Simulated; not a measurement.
Perturbing SrLiSbS₃

Base: a measured structure from the Crystallography Open Database (COD) whose atoms were relaxed with r2SCAN, the cell held.

```xyz
24
Lattice="5.9300 0.0000 0.0000 0.0000 12.3260 0.0000 -0.0431 0.0000 7.9409" Properties=species:S:1:pos:R:3 pbc="T T T"
Li    1.4199    9.0064    2.8233
Li    4.4885    2.8434    1.1472
Li    4.4670    3.3196    5.1176
Li    1.3984    9.4826    6.7937
Sr    4.4698    7.0964    1.2136
Sr    1.4386    0.9334    2.7568
Sr    1.4171    5.2296    6.7273
Sr    4.4483   11.3926    5.1841
Sb    4.3546   11.1877    1.1841
Sb    1.5539    5.0247    2.7864
Sb    1.5323    1.1383    6.7568
Sb    4.3330    7.3013    5.1545
S     1.9519   10.8209    1.0738
S     3.9566    4.6579    2.8967
S     3.9350    1.5051    6.8671
S     1.9303    7.6681    5.0442
S     4.8365    9.4996    2.9138
S     1.0719    3.3366    1.0567
S     1.0504    2.8264    5.0271
S     4.8150    8.9894    6.8842
S     4.3830    0.8224    2.7363
S     1.5254    6.9854    1.2341
S     1.5039   11.5036    5.2046
S     4.3615    5.3406    6.7068
```

Atom numbers follow the list; atoms alike are taken as one site, whose name carries the number of the first.

All values are calculated (DFT, r2SCAN, plane waves and PAW, scalar-relativistic, 500 eV cutoff, Γ-centred 5×3×4 k-points, Fermi–Dirac smearing 0.02 eV), not measured.

Q: Variant: xy engineering shear strain of -3 %, ions at fixed fractional positions. What happens to the gradients (10²¹ V/m²)?

A: 

```csv
site,atoms,V_zz base,η base,V_zz variant,η variant
Li1,"1, 3",-0.080,0.78,-0.086,0.81
Li2,"2, 4",-0.080,0.78,-0.076,0.75
Sr5,"5, 7",-3.29,0.46,-2.76,0.51
Sr6,"6, 8",-3.29,0.46,-3.84,0.46
Sb9,"9, 11",-23.5,0.35,-23.9,0.37
Sb10,"10, 12",-23.5,0.35,-23.2,0.32
S13,"13, 15",14.00,0.05,13.96,0.05
S14,"14, 16",14.00,0.05,14.09,0.06
S17,"17, 19",13.69,0.04,13.81,0.03
S18,"18, 20",13.69,0.04,13.60,0.05
S21,"21, 23",12.17,0.04,12.21,0.07
S22,"22, 24",12.17,0.04,12.17,0.05
```

The largest change of V_zz is on Sr6, from -3.29 to -3.84. The whole tensor moves most on Sb10, by 1.58 along its most changed direction. In per cent, |V_zz| changes by -16 to +17 on Sr, -1 to +2 on Sb, -1 to +1 on S (all sites that start above 0.5). The number of symmetry-distinct sites goes from 6 to 12.

Without spin–orbit coupling (the program notes it for Sb and Sr) the gradients can shift by some per cent, and by up to a factor of two, as the program warns. With these PAW files V_zz is typically within 2 to 3 % of all-electron values, but misses above 10 % occur on Li, Sb.

Cost: of two timed runs behind this (inputs of 24 atoms), the shorter took 6.1 min of wall time and the longer 13 min, on 2 threads of Intel Xeon at 2.5 GHz (Skylake/Cascade Lake). Launch command: `dft run input.yaml --threads 2 --pin off --max-ram 5120MiB --backend cpu --events-out ev --progress --plain --runs-dir out`. The hosts were shared, and the program was a development build.
